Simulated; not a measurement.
CdO: computed property card

CdO:
```cif
data_Cd2O2
_chemical_formula_sum 'Cd2 O2'
_space_group_name_H-M_alt 'P63/mmc'
_space_group_IT_number 194
_space_group_name_Hall '-P 6c 2c'
_cell_length_a 3.31041
_cell_length_b 3.31041
_cell_length_c 5.80188
_cell_angle_alpha 90.000
_cell_angle_beta 90.000
_cell_angle_gamma 120.000
loop_
_atom_site_label
_atom_site_type_symbol
_atom_site_symmetry_multiplicity
_atom_site_Wyckoff_symbol
_atom_site_fract_x
_atom_site_fract_y
_atom_site_fract_z
_atom_site_occupancy
Cd1 Cd 2 a 0.00000 0.00000 0.00000 1
O1 O 2 c 0.33333 0.66667 0.25000 1
```

Space group P6_3/mmc (No. 194), NiAs type; conventional cell a = 3.3104 Å, b = 3.3104 Å, c = 5.8019 Å, α = 90.00°, β = 90.00°, γ = 120.00°.

Method: PBE (plane waves, PAW). The cell and atoms are relaxed at this level. Other levels are named where they apply.

**Cell and energy**

```yaml
volume_per_atom: 13.77 Å³
density: 7.75 g/cm³
Formation energy from the elements (no fitted shifts): -0.91 eV/atom
```

**Electronic structure**

```yaml
electronic_character: metallic (no gap)
Density of states at the Fermi level: 0.06 states/eV per atom (mean over ±0.08 eV)
```

**Mechanics**

```yaml
Bulk modulus (Birch–Murnaghan fit): 119 GPa
Pressure derivative B′: 4.7
```

A made-up cell: these elements were put on the sites of a structure type; neither database checked (COD, Materials Project) lists it. It is not the phase usual at ambient conditions (space group No. 225). The cell was relaxed with PBE under the symmetry of its start; its stability against distortions is not shown here. The references are the lowest solids computed at this level, not always the standard phases (solids in place of the gases). Spin–orbit coupling is left out wherever it is not named.

Potentials: the later of the program's two PAW sets.
